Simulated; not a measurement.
GaAgS2 (chalcopyrite)

```
CELL_PARAMETERS angstrom
     -2.87787     2.87787     5.19619
      2.87787    -2.87787     5.19619
      2.87787     2.87787    -5.19619
ATOMIC_POSITIONS crystal
  Ag 0.75000 0.25000 0.50000
  Ag 0.00000 0.00000 0.00000
  Ga 0.25000 0.75000 0.50000
  Ga 0.50000 0.50000 0.00000
  S  0.16432 0.12500 0.53932
  S  0.58568 0.62500 0.46068
  S  0.37500 0.83568 0.96068
  S  0.87500 0.41432 0.03932
```

This relaxed cell (volume V₀) is scaled evenly in all directions, its shape held. The atoms relax within the cell's symmetry.

Calculation: r2SCAN (plane waves to 500 eV, PAW, scalar-relativistic). k mesh 8×8×8 (Γ-centred), Fermi-Dirac smearing 0.05 eV. E stands for the smeared free energy. Compression counts positive. With the shape held, the modulus is that of even scaling; a crystal free to change shape is softer. GaAgS2 was relaxed with its symmetry unable to fall. ΔE is measured from the relaxed starting cell.

```json
[
 {"V/V₀": "0.900", "ΔE (meV/atom)": "56.7", "P (GPa)": "9.36"},
 {"V/V₀": "0.925", "ΔE (meV/atom)": "30.3", "P (GPa)": "6.48"},
 {"V/V₀": "0.950", "ΔE (meV/atom)": "12.8", "P (GPa)": "4.00"},
 {"V/V₀": "0.975", "ΔE (meV/atom)": "3.0", "P (GPa)": "1.85"},
 {"V/V₀": "1.000", "ΔE (meV/atom)": "0.0", "P (GPa)": "0.00"},
 {"V/V₀": "1.025", "ΔE (meV/atom)": "2.7", "P (GPa)": "-1.60"},
 {"V/V₀": "1.050", "ΔE (meV/atom)": "10.5", "P (GPa)": "-2.97"},
 {"V/V₀": "1.075", "ΔE (meV/atom)": "22.5", "P (GPa)": "-4.16"},
 {"V/V₀": "1.100", "ΔE (meV/atom)": "38.2", "P (GPa)": "-5.18"}
]
```

Read from the data:

The pressure at the smallest volume is 9.36 GPa and the energy cost of the largest compression is 56.7 meV/atom. The energy cost of the largest expansion comes out as 38.2 meV/atom. The bulk modulus at fixed cell shape B₀ (third-order Birch-Murnaghan fit) is 68.7 GPa. The pressure derivative B₀′ (fit) comes out as 4.9 and the equilibrium volume of the fit is 21.52 Å³/atom. The pressure for 5 % compression (fit) comes out as 4.0 GPa.

(Under strain, the slope of the energy per volume gives the stress and its curvature an elastic modulus.)
